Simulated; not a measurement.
B (simple cubic, Pm-3m) at seven volumes, plane-wave PAW PBEsol, scaled uniformly. One row is withheld.

| V (Å³/atom) | P (GPa) |
|---|---|
| 6.024 | 26.90 |
| 6.222 | 16.67 |
| 6.421 | 7.77 |
| 6.619 | 0.00 |
| 6.818 | -6.78 |
| 7.017 | ? |
| 7.215 | -17.85 |

Task: Fit the shown pressures and predict the withheld one.

Result: Third-order Birch–Murnaghan: P = (3/2)B₀(x^(7/2) − x^(5/2))[1 + (3/4)(B′ − 4)(x − 1)] with x = (V₀/V)^(2/3). Least squares on the six rows gives V₀ = 6.619 Å³/atom, B₀ = 241.6 GPa, B′ = 3.56. At V = 7.017, x = 0.9618 and P = -12.71 GPa. The run itself gave -12.69 GPa.

A made-up cell: these elements were put on the sites of a structure type; neither database checked (COD, Materials Project) lists it. It is not the phase usual at ambient conditions (space group No. 166). The PBEsol relaxation kept the symmetry of its start; whether a distortion lowers the energy is not shown.

Potentials: the earlier of the program's two PAW sets. The files were generated under PBE; for other functionals the program regenerates the frozen cores, and for LDA and PBEsol the local potential too.
